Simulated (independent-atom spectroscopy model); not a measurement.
Simulated: angle-resolved photoelectron peak ratio of a uniform film on a substrate, with effective attenuation lengths from TPP-2M inelastic mean free paths (nominal band gaps) corrected for elastic scattering by the single-scattering albedo, Dirac-Hartree-Slater cross sections, magic-angle geometry in the dipole approximation. Angles are from the surface normal. Film Al₂O₃ (3.6 g/cm³) on SiO₂ (2.2 g/cm³), photon energy 1486.7 eV, peaks Al 2s (film) and Si 2s (substrate).

Attenuation lengths: 2.91 nm for the film peak in the film, 2.85 nm for the substrate peak in the film and 3.46 nm in the substrate.

Q: The model is R = R∞·[1 − exp(−d/(L_f cos θ))]/exp(−d/(L_s cos θ)), with L_f and L_s the lengths of the film and substrate peaks in the film, and R∞ = 1.282 the ratio of the two bulk signals. How thick is the film?

| emission angle (°) | film/substrate ratio |
| --- | --- |
| 0 | 15.8 |
| 10 | 16.5 |
| 20 | 18.9 |
| 30 | 24.3 |
| 40 | 36.5 |
| 45 | 48.9 |
| 50 | 71.1 |
| 55 | 117 |

A: d = 7.4 nm. At normal emission 1 − exp(−d/L_f) = 0.921 and exp(−d/L_s) = 0.0747, which gives R ≈ 15.8.
